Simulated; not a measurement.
InF₃:
```xyz
8
Lattice="2.6985 1.5580 4.8314 -2.6985 1.5580 4.8314 0.0000 -3.1160 4.8314" Properties=species:S:1:pos:R:3 pbc="T T T"
In     0.0000     0.0000     7.2471
In     0.0000     0.0000     0.0000
F     -1.0171     1.3543     6.0392
F      1.0171    -1.3543     8.4549
F     -0.6643    -1.5580     6.0392
F      0.6643     1.5580     8.4549
F      1.6814     0.2037     6.0392
F     -1.6814    -0.2037     8.4549
```

Cartesian axes are those of the cell as given.

Question: Give the high-frequency dielectric tensor and the Born effective charge tensors of the independent atoms from DFPT, plane-wave PAW PBEsol.

Answer: 
ε∞:
```
2.34  0.00  0.00
0.00  2.34  0.00
0.00  0.00  2.39
```
Z* of atom 1 (In), rows: field, columns: displacement, in e:
```
 3.21  -0.33   0.00
 0.33   3.21   0.00
 0.00   0.00   3.36
```
Z* of atom 3 (F), rows: field, columns: displacement, in e:
```
-1.24   0.30  -0.50
 0.30  -0.90   0.29
-0.49   0.28  -1.12
```

Space group R-3c. The first step of the workflow began from a Materials Project structure, measured or hypothetical; the Crystallography Open Database files this formula in space group No. 167, but the cells were not matched. Its standing as an ambient phase is unchecked. The PBEsol relaxation kept the symmetry of its start; its stability against distortions is not shown here. Scalar-relativistic: spin–orbit coupling is off unless named, which matters more the heavier the elements.

Potentials: the later of the program's two PAW sets.
